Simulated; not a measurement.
With r²SCAN (plane waves, PAW), HfO₂ in the orthorhombic phase (Pnma; Hf on 4c, O on 4c, O on 4c) relaxes to a = 5.541 Å, b = 3.317 Å, c = 6.468 Å. O on 4c has 4 nearest neighbours from 2.13 Å (tetrahedral). Its formation energy from the elements is -3659 meV/atom, with no fitted shifts.

The Kohn–Sham gap is 3.98 eV (direct). The valence maximum lies at Γ and the conduction minimum at Γ. HSE06 on the same cell gives 4.98 eV. Gap from r²SCAN with spin–orbit coupling: 3.92 eV. The electron mass is 0.63, 0.73, 3.2 mₑ (principal values). The hole mass is 0.48, 1.4, 3.4 mₑ (principal values).

An equation-of-state fit gives a bulk modulus of 228 GPa. The elastic constants imply a Debye temperature near 463 K. Born charges are Hf +5.04, O -2.54 to -2.50 e. Without the LO–TO term the highest mode at Γ lies at 706 cm⁻¹. Bader charges are Hf +2.71, O -1.37 to -1.34 e.

The first step of the workflow began from a Materials Project structure, measured or hypothetical; the Crystallography Open Database copy checked does not list it. It is not the phase usual at ambient conditions (space group No. 14, 29). The cell was relaxed with r²SCAN under the symmetry of its start; whether a distortion lowers the energy is not shown. No spin polarisation was allowed. The references are the lowest solids computed at this level, not always the standard phases (solids in place of the gases). Scalar-relativistic: spin–orbit coupling is off unless named, which matters more the heavier the elements.

Potentials: the later of the program's two PAW sets.
